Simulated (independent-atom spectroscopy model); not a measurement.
## CeAl₃Pd₂: electron backscattering and penetration

Material: CeAl₃Pd₂, density 6.643 g/cm³ (from a cell in the Crystallography Open Database). Simulated by single-scattering Monte Carlo in a thick homogeneous target (6000 tracks per energy, so values carry statistical noise): Dirac partial-wave elastic cross sections of free atoms and continuous slowing down by the Joy-Luo formula, without straggling or secondary electrons. Tracks are followed down to 3 % of the beam energy or 100 eV, whichever is larger.

Beam tilt 60° from the normal.

```csv
beam (keV),backscatter coefficient,mean exit energy / beam energy,depth holding 99 % of tracks (nm),median deposition depth (nm),radius holding 90 % of exits (nm)
5,0.52,0.77,140,35,86
7,0.54,0.78,230,59,140
15,0.55,0.79,790,210,480
```

Run: 0.74 s of CPU time on 1 thread of Intel(R) Xeon(R) Processor @ 2.60GHz (shared host), peak memory 0.87 GiB.
